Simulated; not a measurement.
# Fields on a plane of SnS (space group Cmcm)

```
SnS
1.0
    2.03093    -5.78377     0.00000
    2.03093     5.78377     0.00000
    0.00000     0.00000     4.06318
Sn S
2 2
Cartesian
  2.03093  -4.33703   1.01580
  2.03093   4.33703   3.04739
  2.03093  -1.76294   1.01580
  2.03093   1.76294   3.04739
```

The slice is a (001) plane (indices of the conventional cell) through the point (0.875, 0.125, 0.250) (fractional), spanned by u = [110] and v = [1 -1 0] in vectors of this cell: u (4.06 Å) and v (11.57 Å, at 90° to u). It covers one period; positions are fractions (u, v).

Atoms on it: Sn at (0.00, 0.00); Sn at (0.50, 0.50); S at (0.00, 0.78); S at (0.50, 0.28).

All values below come from r2SCAN+rVV10 (plane waves to 500 eV, PAW, scalar-relativistic). k mesh 9×9×8. Inside the PAW spheres the values are not all-electron values, and peaks at nuclei hang on which shells count as valence. SnS was relaxed with its symmetry unable to fall. This is one of several known forms of SnS; the measured ambient cells at hand have space group No. 62.

```
|..--**::..::**--|
|==++--..  ..--++|
|......      ....|
|##**..      ..**|
|==@@::......::@@|
|%%++  ......  ++|
|@@==  ..::..  ==|
|::....::::::....|
|......------....|
|....::--::--::..|
|..::==......==::|
|..::++      ++::|
|..::**--..--**::|
|  ..--++==++--..|
|    ..........  |
|    ..**##**..  |
|....::@@==@@::..|
|....  ++%%++  ..|
|::..  ==@@==  ..|
|::::....::....::|
|----..........--|
|::--::......::--|
|....==::..::==..|
|    ++::..::++  |
```
Scale: ten equal steps from 0.003 (start of ' ') to 0.070 (end of '@'), in the order ' .:-=+*#%@'. Values: density of the lowest conduction band (whole band as if filled, smooth part) in e/Å³. The map has 8 points along u (two characters each, u = 0 at the left) and 24 along v (v = 0 in the bottom row). 

```
|--::          ::|
|                |
|::..          ..|
|%%**::      ::**|
|..##--      --##|
|@@%%::      ::%%|
|@@++..      ..++|
|::..          ..|
|      ::::::    |
|    ::++##++::  |
|    --++::++--  |
|    ::--  --::  |
|      ::--::    |
|                |
|      ..::..    |
|    ::**%%**::  |
|    --##..##--  |
|    ::%%@@%%::  |
|    ..++@@++..  |
|      ..::..    |
|::::          ::|
|##++::      ::++|
|::++--      --++|
|  --::      ::--|
```
Scale: ten equal steps from 0.002 (start of ' ') to 0.119 (end of '@'), in the order ' .:-=+*#%@'. Values: density of the highest valence band (whole band, smooth part) in e/Å³. The map has 8 points along u (two characters each, u = 0 at the left) and 24 along v (v = 0 in the bottom row).
